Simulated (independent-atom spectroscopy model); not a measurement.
## Yb₂CN₂O₂: microprobe k-ratios

Material: Yb₂CN₂O₂, density 6.832 g/cm³ (from a DFT-relaxed cell). k-ratios are calculated against notional pure-element standards by Monte Carlo with 8000 tracks; absorption is included, secondary fluorescence is not, and H to Be give no line. Absorption of lines under 1 keV comes from tables that are poor there, so their k-ratios are uncertain by tens of per cent; lines near an edge of the matrix are ill-defined too.

Beam 20 keV at normal incidence, take-off angle 40°.

```tsv
line	mass share (%)	k-ratio	k / mass fraction	escaping fraction	mean depth (nm)
Yb Lα	82.8	0.758	0.92	0.95	320
C Kα	2.9	0.0109	0.38	0.08	460
N Kα	6.7	0.0218	0.33	0.10	460
O Kα	7.7	0.0254	0.33	0.13	450
```

Run: 0.62 s of CPU time on 1 thread of Intel(R) Xeon(R) Processor @ 2.60GHz (shared host), peak memory 0.87 GiB. The time includes the standards where they had not yet been cached.
